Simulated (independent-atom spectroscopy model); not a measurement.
Model calculation of the angle-resolved photoelectron peak ratio of a uniform film on a substrate, with effective attenuation lengths from TPP-2M inelastic mean free paths (nominal band gaps) corrected for elastic scattering by the single-scattering albedo, Dirac-Hartree-Slater cross sections, magic-angle geometry in the dipole approximation. Angles are from the surface normal. Film MgO (3.56 g/cm³) on SiC (3.21 g/cm³), photon energy 9251.7 eV, peaks Mg 1s (film) and Si 1s (substrate).

Attenuation lengths: 12.8 nm for the film peak in the film, 12.0 nm for the substrate peak in the film and 11.2 nm in the substrate.

Problem. The model is R = R∞·[1 − exp(−d/(L_f cos θ))]/exp(−d/(L_s cos θ)), with L_f and L_s the lengths of the film and substrate peaks in the film, and R∞ = 0.6817 the ratio of the two bulk signals. How thick is the film?

```csv
emission angle (°),film/substrate ratio
0,0.402
10,0.410
20,0.435
30,0.484
40,0.571
45,0.637
50,0.729
55,0.862
```

Solution. d = 5.8 nm. At normal emission 1 − exp(−d/L_f) = 0.364 and exp(−d/L_s) = 0.618, which gives R ≈ 0.402.
